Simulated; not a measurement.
### Question
Name crystals whose computed values (PBE (plane waves, PAW)) fall in these windows: G_Hill (GPa) 44 to 54; B₀ by P(V) fit (GPa) 82 to 98; Θ_D (K) 500 to 610.

### Answer


| crystal | G_Hill (GPa) | B₀ by P(V) fit (GPa) | Θ_D (K) |
|---|---|---|---|
| PSi31, I-43m (Pearson symbol cI64) | 47.8 | 88.9 | 553 |
| SbSi31, I-43m (Pearson symbol cI64) | 46.8 | 86.6 | 524 |
| AsSi31, I-43m (Pearson symbol cI64) | 48.1 | 87.3 | 542 |
Others may fit too.

Typed or built starts, not in the databases checked: PSi31, I-43m (Pearson symbol cI64); SbSi31, I-43m (Pearson symbol cI64); AsSi31, I-43m (Pearson symbol cI64). All cells were relaxed under the symmetry of their starts (and spin orders); stability against distortions was not tested throughout. Scalar-relativistic: spin–orbit coupling is off unless named, which matters more the heavier the elements.

Potentials: the later of the program's two PAW sets.
